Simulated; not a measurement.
Input file for the unnamed code:

Unnamed-code input:
```yaml
crystal:
  lattice:
    - [0.0, 3.2785256237, 3.2785256237]
    - [3.2785256237, 0.0, 3.2785256237]
    - [3.2785256237, 3.2785256237, 0.0]
  atoms:
    - { symbol: Cd, position: [0.0, 0.0, 0.0] }
    - { symbol: Te, position: [0.25, 0.25, 0.25] }
kpoints:
  mp_grid: { grid: [7, 7, 7] }
hamiltonian:
  xc: r2scan
  pseudopotentials: { paw: { folder: ./paw }, kind: paw }
scf:
  occupations: { method: gaussian, width: 0.01 }
relax:
  f_tol: 0.01
  max_steps: 60
  cell: { stress_tol: 0.004 }
output: { eigenvalues: true }
```

Output (shortened):

```
Relaxation: its limit of steps is 60 (relax.max_steps)
Pseudopotentials: kind: paw
Pseudopotential: Cd, paw, valence charge 20
Pseudopotential: Te, paw, valence charge 16
Functional definition: r2SCAN
Crystal: 2 atoms, lattice volume = 70.480 Å³
Basis set: ecut = 500 eV, 1807 PW (Γ), exchange–correlation on 144×144×144 points (64 copies of the dense FFT grid, shifted against one another)
Bands: 22, of which v1, the nominal top of the filled ones, is band 18 counted from 1 (17 counted from 0)
Symmetry: 24 space group operations
Space group: F-43m (ITA 216), of the structure as read, at distance tolerance 4.1e-5 Å
k-points: 20 of 343 (time reversal used)
PAW frozen core: Cd, regenerated for the run's functional
PAW frozen core: Te, regenerated for the run's functional
Initial density: superposition of atomic densities (chi_scale 0.1, normalization cell, long waves kept (reshape's long-wave potential 0.00 eV rms))
Initial wavefunctions: pseudopotential atomic-orbital guess
Eigensolver: davidson
Functional: x = r2scan, c = r2scan; τ floored in thin density (d = 2e-4 eV/Å³)
all-band conjugate gradients solve this SCF's bands
SCF 1 converged in 7 iterations: F = -15264.285563 eV  dr2 = 7.27e-9
relax step   1: F+E_penalty+E_count = -15264.28556258 eV  Δ(F+E_penalty+E_count) = +0.000e0 eV  max|allowed force component| = 1.573e-16 eV/Å  Δτ_max = 0.0000 Å  P = +0.030 GPa  Ω = 70.480 Å³  (7 SCF iters, dr2 threshold 1.00e-7 eV, accepted)
density extrapolation: transplant  |δρ|_rms = 2.041e-2 e/Å³  SAD shift = 1.270e-3 e/Å³
Crystal: 2 atoms, lattice volume = 70.556 Å³
Initial density: handed on by an earlier stage of this run
Initial wavefunctions: those handed on with the density
SCF 2 converged in 6 iterations: F = -15264.285545 eV  dr2 = 7.55e-10
relax step   2: F+E_penalty+E_count = -15264.28554491 eV  Δ(F+E_penalty+E_count) = +1.766e-5 eV  max|allowed force component| = 9.021e-17 eV/Å  Δτ_max = 0.0000 Å  P = -0.014 GPa  Ω = 70.556 Å³  energy of the carried Pulay correction = -2.161e-5 eV  (6 SCF …
density extrapolation: transplant  |δρ|_rms = 2.040e-2 e/Å³  SAD shift = 3.939e-4 e/Å³
Crystal: 2 atoms, lattice volume = 70.533 Å³
SCF 3 converged in 4 iterations: F = -15264.285553 eV  dr2 = 2.96e-10
relax step   3: F+E_penalty+E_count = -15264.28555263 eV  Δ(F+E_penalty+E_count) = -7.716e-6 eV  max|allowed force component| = 7.748e-17 eV/Å  Δτ_max = 0.0000 Å  P =  0.000 GPa  Ω = 70.533 Å³  energy of the carried Pulay correction = -1.491e-5 eV  (4 SCF …
Crystal: 2 atoms, lattice volume = 70.533 Å³
Initial wavefunctions: pseudopotential atomic-orbital guess (no wavefunctions were taken with the density)
SCF 4 converged in 6 iterations: F = -15264.285553 eV  dr2 = 1.05e-14
relax step   4: F+E_penalty+E_count = -15264.28555263 eV  Δ(F+E_penalty+E_count) = -9.641e-11 eV  max|allowed force component| = 7.517e-17 eV/Å  Δτ_max = 0.0000 Å  P = +0.000 GPa  Ω = 70.533 Å³  stress off target by 4.36e-5 GPa  SCF on the basis re-selected …
SCF converged after 6 iterations
Stability not checked: this state was not tested for a lower state beside it, because too few of the mixer's solves of this state at the end of the SCF gave a …
Free energy (F): -15264.285553 eV
Harris-Foulkes:  -15264.285553 eV  (|F-HF|=1.82e-12)
Internal energy: -15264.285553 eV  (E = F + TS)
E sigma→0 (E₀):  -15264.285553 eV
Fermi energy:    7.285289 eV
--- Per-component energies (eV) ---
  E_band       = -841.766560
  E_kinetic    = 612.020136
  E_local      = -5889.693717  (includes V_loc(G=0)·N_el)
  E_nonlocal   = 187.993647
  E_hartree    = 2771.039755
  E_xc         = -260.844881
  E_vxc        = -324.069713  (∫ρ·V_xc dr)
  E_paw        = -8819.429351  (= ΣΔE_a)
  E_vpaw       = -991.472802  (= ΣTr[D̂ρ^β])
  E_aug_tail   = 0.000036  (compensation charges beyond the density's cutoff)
  E_vtau       = 21.376336  (kinetic-family band-sum trace: ∫τ·v_τ [+ j·A + Jᵃ·Aᵃ] dr)
  E_ewald      = -3865.091286
  E_core_change = -0.279891  (= ΣΔE_core)
  E_smearing   =  0.000000  (= −TS)
  E_closure    = 0.000000  (closes the sum)
  Σ components = -15264.285553   (vs F -15264.285553, Δ=0.00e0)
--- Forces (eV/Å), atoms counted from 1 ---
  atom   1  Cd     0.00000000     0.00000000     0.00000000
  atom   2  Te     0.00000000     0.00000000     0.00000000
  max |Σ_I F_I| component: 2.78e-17 eV/Å
--- Stress (GPa, compression-positive) ---
        0.000044       0.000000       0.000000
        0.000000       0.000044       0.000000
        0.000000       0.000000       0.000044
  P = ⅓ Tr σ = 0.0000 GPa (0.000 kbar)
  The stress holds the Pulay correction. Without it, at fixed plane waves, as pw.x and ABINIT print it: P = -0.0453 GPa
  The stress includes an estimate of the error left by incomplete SCF convergence (largest component 0.0000 GPa).
--- Band table (eV; the first three rows and the last of 20) ---
  k-point 0: bands = ["-98.1423", "-58.2856", "-58.2856", "-58.2856", "-29.9749", "-29.9749", "-29.9749", "-29.9649", "-29.9649", "-4.6114", "-1.7623", "-1.7623", "-1.7623", "-1.5084", "-1.5084", "6.7058", "6.7058", "6.7058", "7.8647", "11.7763", "11.7763", "11.7763"]
  k-point 1: bands = ["-98.1424", "-58.2856", "-58.2856", "-58.2856", "-29.9749", "-29.9749", "-29.9749", "-29.9649", "-29.9649", "-4.5401", "-1.7488", "-1.7488", "-1.6988", "-1.5092", "-1.5092", "5.3668", "6.5426", "6.5426", "8.7831", "11.7430", "12.0350", "12.0350"]
  k-point 2: bands = ["-98.1423", "-58.2857", "-58.2856", "-58.2856", "-29.9750", "-29.9747", "-29.9747", "-29.9648", "-29.9648", "-4.3806", "-1.7213", "-1.7213", "-1.5074", "-1.5074", "-1.4917", "3.7089", "6.2230", "6.2230", "9.0528", "12.3536", "12.3536", "12.7804"]
  k-point 19: bands = ["-98.1423", "-58.2857", "-58.2857", "-58.2857", "-29.9750", "-29.9747", "-29.9744", "-29.9649", "-29.9646", "-4.1352", "-1.6500", "-1.6381", "-1.5366", "-1.5042", "-0.9676", "2.6804", "4.2931", "4.9717", "10.7138", "11.8005", "13.0524", "13.8763"]
  band table: 22 of 22 bands, residual norms ≤ 1.0e-3 eV
--- Relaxed structure (3 steps of the walk, 3 accepted, 1 SCFs on fresh bases) ---
  F+E_penalty+E_count = -15264.28555263 eV   max|allowed force component| = 7.517e-17 eV/Å   (the final SCF, on the basis selected at the relaxed cell)
to start a new deck from the relaxed geometry:
  cell:  # Å, volume = 70.5327 Å³
    - [0.0, 3.279342647207242, 3.279342647207242]
    - [3.279342647207242, 0.0, 3.279342647207242]
    - [3.279342647207242, 3.279342647207242, 0.0]
  atoms:
    - { symbol: Cd, position: [0.0, 0.0, 0.0] }
    - { symbol: Te, position: [0.24999999999999997, 0.24999999999999997, 0.24999999999999997] }
```

Cost: roughly 30 core-seconds on shared cores.

The r²SCAN relaxation kept the symmetry of its start. Scalar-relativistic: spin–orbit coupling is off unless named, which matters more the heavier the elements.

Potentials: the earlier of the program's two PAW sets. The files were generated under PBE; for other functionals the program regenerates the frozen cores, and for LDA and PBEsol the local potential too.

The unnamed code is a plane-wave DFT program.
